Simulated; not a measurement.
YN (rock salt)

```xyz
2
Lattice="0.0000 2.4281 2.4281 2.4281 0.0000 2.4281 2.4281 2.4281 0.0000" Properties=species:S:1:pos:R:3 pbc="T T T"
N      0.0000     0.0000     0.0000
Y      2.4281     2.4281     2.4281
```

Scan: atom 2 (Y, nearest neighbour N at 2.428 Å; its periodic images, 3.4 Å or more away, move with it) is displaced along Cartesian x, direction (1.000, 0.000, 0.000) in Cartesian axes, by s. The other atoms stay.

Level of theory: PBEsol (plane waves to 420 eV, PAW, scalar-relativistic). k mesh 9×9×9 (Γ-centred), Fermi-Dirac smearing 0.05 eV. The energy includes the smearing's −TS. Left out: 2 of 11 points, with atoms too close for the PAW data. YN is run without spin polarisation. YN was relaxed with its symmetry unable to fall. The zero of ΔE is the undisplaced structure.

```csv
s (Å),ΔE (meV/cell)
-0.392,withheld
-0.294,173
-0.196,56
-0.098,9
0.000,0
0.098,9
0.196,56
0.294,173
0.392,withheld
```

Problem. Fit an even polynomial form (powers 2, 4) to the given rows and predict ΔE at s = 0.392.

Solution. Least squares on the 7 given rows: ΔE = (991.7)·s² + (11700)·s⁴, in meV/cell with s in Å; root-mean-square residual 0.9 meV/cell. At 0.392 the fit gives 429 meV/cell; the calculation gives 399 meV/cell, so the extrapolation is off by 30 (+7.5 %). The quadratic term alone would give 152 meV/cell.

(For displaced atoms, the force is minus the slope of the energy, and its curvature is a force constant, which sets phonon frequencies.)
